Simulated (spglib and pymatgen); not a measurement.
Film: ScAl3, Pm-3m (No. 221), a = b = c = 4.0878 Å, α = β = γ = 90.00°.

Substrate: AlN, P6₃mc (No. 186), a = b = 3.1286 Å, c = 5.0170 Å, α = β = 90.00°, γ = 120.00°; face (110).

**Question.** How well do low-index faces of ScAl3 match AlN (110)? Give a small common cell within about 3 % in length and 1 % in angle.

**Answer.** One answer among several that fit: lattice matching after Zur and McGill, cells up to 250 Å², about 3 % in length and 1 % in angle, strain as put on the film; geometry alone, chemistry at the interface ignored.

| film face | film meshes | substrate meshes | area (Å²) | side 1 (Å) | side 2 (Å) | angle (°) | strain 1 (%) | strain 2 (%) |
|---|---|---|---|---|---|---|---|---|
| (001) | none | – | – | – | – | – | – | – |
| (110) | 9 | 8 | 217.5 | 10.03 | 21.68 | 90.0 | +0.2 | +2.0 |
| (111) | none | – | – | – | – | – | – | – |
| (211) | none | – | – | – | – | – | – | – |

AlN: Coordinates from mp-661 of the Materials Project (computed, not measured).

The structure is the DFT-relaxed one (GGA, GGA+U or r2SCAN) of Materials Project entry mp-2121. By spglib and pymatgen, symprec 0.01 Å.
